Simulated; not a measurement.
# Calculated with an electronic-structure code: CaRuN3, settings compared

The input file (plane waves):

```yaml
crystal:
  lattice:
    - [2.391767, -1.711073, -4.325747]
    - [0.0, 2.940793, -4.325747]
    - [3.327952, 1.711073, 4.325747]
  atoms:
    - { symbol: Ru, position: [0.1553, 0.1553, 0.4659] }
    - { symbol: Ru, position: [0.8447, 0.8447, 0.5341] }
    - { symbol: Ca, position: [0.367, 0.367, 0.101] }
    - { symbol: Ca, position: [0.633, 0.633, 0.899] }
    - { symbol: "N", position: [0.553, 0.96, 0.713] }
    - { symbol: "N", position: [0.2, 0.553, 0.713] }
    - { symbol: "N", position: [0.96, 0.2, 0.713] }
    - { symbol: "N", position: [0.447, 0.04, 0.287] }
    - { symbol: "N", position: [0.8, 0.447, 0.287] }
    - { symbol: "N", position: [0.04, 0.8, 0.287] }
  symmetry: { tolerance: 0.0003 }
kpoints:
  mp_grid: { grid: [4, 4, 4], shift: [0, 0, 0] }
magnetization:
  spin_polarized: false
scf:
  occupations: { method: fermi_dirac, width: 0.0208 }
hamiltonian:
  pseudopotentials: { kind: paw }
  xc: pbe
basis:
  ecutwfc: 420
output:
  forces: true
  stress: true
  eigenvalues: true
```

Launch command:

```bash
dft run input.yaml --threads 1 --pin off --max-ram 2560MiB --backend cpu --events-out ev --progress --plain --runs-dir out
```

Origin of the cell: a known structure type with other elements, at an estimated volume, so it need not be a known compound.

Output of this run (shortened):

```
SCF iter   1: F=—  HF=-17691.118041 eV  Δρ=2.08e-2  dr2=4.83e-1
SCF iter   2: F=—  HF=-17691.081478 eV  Δρ=1.35e-2  dr2=1.74e-1  defer=45
SCF iter   3: F=—  HF=-17691.050959 eV  Δρ=1.68e-3  dr2=3.25e-3  defer=31
SCF iter   4: F=—  HF=-17691.050550 eV  Δρ=3.32e-4  dr2=9.04e-5  defer=31
SCF iter   5: F=—  HF=-17691.050569 eV  Δρ=8.05e-5  dr2=4.50e-6  defer=31
SCF iter   6: F=—  HF=-17691.050569 eV  Δρ=2.22e-5  dr2=3.21e-7  defer=31
SCF iter   7: F=-17691.050569 eV  HF=-17691.050569 eV  Δρ=4.05e-6  dr2=9.49e-9
SCF 1 converged in 7 iterations: F = -17691.050569 eV  dr2 = 9.49e-9
SCF converged after 7 iterations
Free energy (F): -17691.050569 eV
Harris-Foulkes:  -17691.050569 eV  (|F-HF|=4.47e-9)
Internal energy: -17691.045715 eV  (E = F + TS)
E sigma→0 (E₀):  -17691.048142 eV
Entropy (-TS):   -0.004855 eV (-0.485 meV/atom)
Fermi energy:    11.863879 eV
--- Per-component energies (eV) ---
  E_band       = -544.439589
  E_kinetic    = 2371.064434
  E_local      = -6494.461358  (includes V_loc(G=0)·N_el)
  E_nonlocal   = 1085.800497
  E_hartree    = 2226.874874
  E_xc         = -1018.152046
  E_vxc        = -1281.861383  (∫ρ·V_xc dr)
  E_paw        = -9396.253122  (= ΣΔE_a)
  E_vpaw       = -678.734090  (= ΣTr[D̂ρ^β])
  E_aug_tail   = 0.000089  (compensation charges beyond the density's cutoff)
  E_ewald      = -6465.919083
  E_smearing   = -0.004855  (= −TS)
  Σ components = -17691.050569   (vs F -17691.050569, Δ=0.00e0)
--- Forces (eV/Å), atoms counted from 1 ---
  atom   1  Ru    -2.513032    -1.292079    -0.878400
  atom   2  Ru     2.513032     1.292079     0.878400
  atom   3  Ca    -0.810655    -0.416800    -0.283355
[… 2 lines left out …]
  atom   6  N     -0.859655     1.401507     0.824698
  atom   7  N      0.542794    -1.445305     0.999911
  atom   8  N     -0.639671    -0.209772     1.711774
  atom   9  N      0.859655    -1.401507    -0.824698
  atom  10  N     -0.542794     1.445305    -0.999911
  max |Σ_I F_I| component: 3.33e-16 eV/Å
--- Stress (GPa, compression-positive) ---
       19.776826      -1.313947      -0.893267
       -1.313947      21.656822      -0.459274
       -0.893267      -0.459275      22.020160
  P = ⅓ Tr σ = 21.1513 GPa (211.513 kbar)
```

The same input was run again with these changes:

1. `scf.occupations.method` fermi_dirac → methfessel_paxton; `scf.occupations.width` 0.0208 → 0.005; `basis.ecutwfc` 420 → "22.0 Ry"
2. `hamiltonian.hubbard` default → { sites: [{ species: Ru, l: d, u_eff: 3.0 }], double_counting: amf }; `basis.ecutwfc` 420 → "550 eV"
3. `basis.ecutwfc` 420 → "450 eV"
4. `scf.occupations` { method: fermi_dirac, width: 0.0208 } → { method: fixed }; `scf.max_iter` default → 50

| run | end | SCF iterations | P (GPa) | max force component (eV/Å) | gap on mesh (eV) | moment (μB) | ΔE(σ→0) (meV/atom) |
| --- | --- | --- | --- | --- | --- | --- | --- |
| base | converged | 7 | 21.15 | 2.513 | none | – | 0 |
| 1 | converged | 11 | 20.44 | 2.505 | none | – | 201.96 |
| 2 | converged | 11 | 21.26 | 2.529 | none | – | – |
| 3 | converged | 7 | 21.15 | 2.512 | none | – | -2.27 |
| 4 | converged | 8 | 21.28 | 2.395 | none | – | 3.89 |

Energies are compared only where functional, datasets, charge and starting cell are the same.

Not properties of the system: run 1 (too coarse or loose: `basis.ecutwfc` = "22.0 Ry"), run 4 (fixed occupations whatever the gap).

Caveats of the base run: no moments, though an odd count or open d shells may carry them; the k mesh is coarse if the cell is a metal.

Run 1: the cutoff lies below the datasets' advice.

The base run took 5.6 s on 1 thread of Arm Neoverse V1, with other jobs on the host, peak memory 0.39 GiB, from the program's own first density.
